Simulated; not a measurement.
**ScAu: one input, then a changed one**

The cell is the one relaxed in the Materials Project (mp-11256); entries there can be hypothetical.

First run: DFT, LDA, PAW with the program's default frozen-core files, scalar-relativistic.

Command: `dft run input.yaml --threads 1 --pin off --max-ram 2048MiB --backend cpu --events-out ev --progress --plain --runs-dir out` The run took 14 s on 1 thread of Intel(R) Xeon(R) Platinum 8488C (Sapphire Rapids), on a shared host, peak memory 0.49 GiB.

```yaml
crystal:
  lattice:
    - [3.39047224, 0.0, 0.0]
    - [0.0, 3.39047224, 0.0]
    - [0.0, 0.0, 3.39047224]
  atoms:
    - { symbol: Sc, position: [0.5, 0.5, 0.5] }
    - { symbol: Au, position: [0.0, 0.0, 0.0] }
kpoints:
  mp_grid: { grid: [10, 10, 10] }
scf:
  occupations: { method: fermi_dirac, width: 0.05 }
hamiltonian:
  xc: lda
  pseudopotentials: { kind: paw }
output:
  forces: true
  stress: true
  efg: { contact_densities: true }
  write_density: true
  write_potential: true
  elf: true
  volumetric_format: npy
relax:
  f_tol: 0.005
  max_steps: 80
  cell: {}
```

Result: converged; relaxed volume 18.327 Å³/atom; 32 SCF iterations in all.

No spin–orbit coupling, which matters for the heavy atoms here.

The input is then changed:

```diff
@@ -14,4 +14,5 @@
   xc: lda
   pseudopotentials: { kind: paw }
+  hubbard: { sites: [{ species: Au, l: d, u_eff: 8.0 }], double_counting: fll }
 output:
   forces: true
```

Task: What does the second run give?

Result: It converged; relaxed volume 19.252 Å³/atom; 27 SCF iterations in all.

The results part of its log:

```
basis re-selected at this cell: Δ(F+E_penalty+E_count) = +6.800e-5 eV, ΔP = +0.001 GPa vs the last step (what re-selecting the basis moved, of the pressure what is left beyond the Pulay correction that the steps carried, after the strain that the cell walked since its last selection, with what the two solves' SCF thresholds leave and, on support functions, any second-order correction that the steps lacked; it is no measure of the basis error at this ecutwfc). This SCF's stress stands 3.83e-2 GPa from its target on what of the cell is left free (relax.cell.stress_tol is 5.00e-2 GPa) and its largest allowed force component is 2.56e-30 eV/Å (relax.f_tol is 5.00e-3 eV/Å): within both
SCF converged after 5 iterations
Free energy (F): -14954.422561 eV
Harris-Foulkes:  -14954.422561 eV  (|F-HF|=3.64e-12)
Internal energy: -14954.408408 eV  (E = F + TS)
E sigma→0 (E₀):  -14954.415485 eV
Entropy (-TS):   -0.014153 eV (-7.076 meV/atom)
Fermi energy:    15.106524 eV
--- Per-component energies (eV) ---
  E_band       = -453.198229
  E_kinetic    = 869.710433
  E_local      = -2830.457093  (includes V_loc(G=0)·N_el)
  E_nonlocal   = 165.159897
  E_hartree    = 1135.004630
  E_xc         = -331.824221
  E_vxc        = -406.150789  (∫ρ·V_xc dr)
  E_hubbard    = 0.899101  (on-site DFT+U / exact-exchange correction)
  E_vhub       = -37.279953  (the Hubbard potential's part of the band-sum identity)
  E_paw        = -10333.113336  (= ΣΔE_a)
  E_vpaw       = -484.191254  (= ΣTr[D̂ρ^β])
  E_aug_tail   = 0.001302  (compensation charges beyond the density's cutoff)
  E_ewald      = -3630.616762
  E_core_change = 0.827640  (= ΣΔE_core)
  E_smearing   = -0.014153  (= −TS)
  E_closure    = -0.000000  (closes the sum)
  Σ components = -14954.422561   (vs F -14954.422561, Δ=0.00e0)
--- Forces (eV/Å), atoms counted from 1 ---
  atom   1  Sc     0.00000000    -0.00000000     0.00000000
  atom   2  Au    -0.00000000    -0.00000000    -0.00000000
  max |Σ_I F_I| component: 5.39e-30 eV/Å
--- Stress (GPa, compression-positive) ---
       -0.038256       0.000000       0.000000
        0.000000      -0.038256       0.000000
        0.000000       0.000000      -0.038256
  P = ⅓ Tr σ = -0.0383 GPa (-0.383 kbar)
--- PAW observables at the nuclei: V_zz in 10²¹ V/m², potentials from the cell's mean, atoms counted from 1 ---
  atom   1  Sc V_zz =    -0.000000   η = 0.0000   by run symmetry: forbidden
            electrostatic potential = -2375.539431 V   contact ρ = 48236.151252 e/Å³
  atom   2  Au V_zz =    +0.000000   η = 0.0000   by run symmetry: forbidden
            electrostatic potential = -16456.403953 V   contact ρ = 13029016.043118 e/Å³
--- Band table (eV; the first three rows and the last of 56) ---
  k-point 0: bands = ["-89.9488", "-41.2925", "-41.2925", "-41.2925", "-34.5455", "-13.3583", "-13.3583", "-13.3583", "6.4420", "6.4420", "7.2745", "8.0220", "8.0220", "8.0220", "15.6742", "15.6742", "17.7948", "17.7948", "17.7948"]
  k-point 1: bands = ["-89.9488", "-41.2943", "-41.2924", "-41.2924", "-34.5440", "-13.3755", "-13.3586", "-13.3586", "6.4637", "6.5271", "7.4439", "7.9759", "7.9759", "8.0331", "15.6098", "15.6877", "17.5266", "17.5266", "17.7605"]
  k-point 2: bands = ["-89.9489", "-41.2990", "-41.2920", "-41.2920", "-34.5399", "-13.4205", "-13.3595", "-13.3595", "6.5216", "6.7248", "7.8592", "7.8592", "7.9841", "8.0625", "15.4407", "15.5766", "16.9958", "16.9958", "17.6708"]
  k-point 55: bands = ["-89.9480", "-41.3063", "-41.3063", "-41.3063", "-34.5042", "-13.5252", "-13.5252", "-13.5252", "6.7975", "6.7975", "6.7975", "8.7397", "8.7397", "13.7322", "13.7322", "13.7322", "16.9151", "18.2395", "18.2395"]
Occupation matrices written to <dir>
--- Relaxed structure (3 steps of the walk, 2 accepted, 1 SCFs on fresh bases) ---
  F+E_penalty+E_count = -14954.42256110 eV   max|allowed force component| = 2.564e-30 eV/Å   (the final SCF, on the basis selected at the relaxed cell)
  cell:  # Å, volume = 38.5039 Å³
    - [3.376771120116365, 0.0, 1.2839532962581572e-34]
    - [0.0, 3.376771120116365, 0.0]
    - [-3.209883240645393e-34, 0.0, 3.376771120116365]
  atoms:
    - { symbol: Sc, position: [0.5, 0.5, 0.5] }
    - { symbol: Au, position: [2.6692601919365003e-46, 1.291577512227339e-47, 1.722103349636452e-47] }
```
